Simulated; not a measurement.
Consider the following.

TaTe:
```yaml
crystal:
  lattice:
    - [0.00000, 2.84949, 2.84949]
    - [2.84949, 0.00000, 2.84949]
    - [2.84949, 2.84949, 0.00000]
  atoms:
    - { symbol: Ta, position: [0.00000, 0.00000, 0.00000] }
    - { symbol: Te, position: [0.50000, 0.50000, 0.50000] }
```

This is the PBE-relaxed structure.

Problem. All from PBE (plane waves, PAW), unless another level is named. Give the electronic character.

Solution. metallic (no gap).

Problem. Predict the formation energy from the elements (no fitted shifts).

Solution. 0.81 eV/atom.

Problem. Next, the density of states at the Fermi level?

Solution. 1.7 states/eV per atom (mean over ±0.08 eV).

Problem. Predict the gap with spin–orbit coupling.

Solution. none (metallic).

Space group Fm-3m (rock salt). The start of the workflow was typed in or built on a structure type; neither database checked (COD, Materials Project) lists it. Whether it is the stable phase at ambient conditions was not checked. The cell was relaxed with PBE under the symmetry of its start; whether a distortion lowers the energy is not shown. No spin polarisation was allowed. Its formation energy is positive at this level, so the cell may be metastable or incomplete. With an odd number of electrons in the cell and no spin polarisation, the count alone makes it a metal. The references are the lowest solids computed at this level, not always the standard phases. Spin–orbit coupling is left out wherever it is not named.

Potentials: the earlier of the program's two PAW sets.
